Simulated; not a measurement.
Consider the following.

FeBiO3:
```yaml
crystal:
  lattice:
    - [-2.96963, 3.66253, 3.24414]
    - [2.96963, -3.66253, 3.24414]
    - [2.96963, 3.66253, -3.24414]
  atoms:
    - { symbol: Bi, position: [0.88251, 0.13251, 0.75000] }
    - { symbol: Fe, position: [0.05606, 0.55606, 0.50000] }
    - { symbol: O, position: [0.21855, 0.46855, 0.75000] }
    - { symbol: O, position: [0.71965, 0.45515, 0.73550] }
    - { symbol: O, position: [0.71965, 0.98415, 0.26450] }
    - { symbol: Bi, position: [0.38251, 0.13251, 0.25000] }
    - { symbol: Fe, position: [0.55606, 0.55606, 0.00000] }
    - { symbol: O, position: [0.71855, 0.46855, 0.25000] }
    - { symbol: O, position: [0.21965, 0.45515, 0.23550] }
    - { symbol: O, position: [0.21965, 0.98415, 0.76450] }
```
The run is spin-polarised.

This is the PBE-relaxed structure.

Problem. All from plane-wave PAW PBE, unless another level is named. Predict the magnetic order.

Solution. antiferromagnetic.

Space group Amm2. The start of the workflow was typed in or built on a structure type; neither database checked (COD, Materials Project) lists it. It is not the phase usual at ambient conditions (space group No. 161). The cell was relaxed with PBE under the symmetry of its start, as lowered by the spin order; its stability against distortions is not shown here. Magnetic state: antiferromagnetic, chosen from 5 collinear starts compared on coarse meshes (ties went to the first, and starts can fall back to one state), not a proven ground state. No Hubbard U is applied. Spin–orbit coupling is left out wherever it is not named.

Potentials: the earlier of the program's two PAW sets.
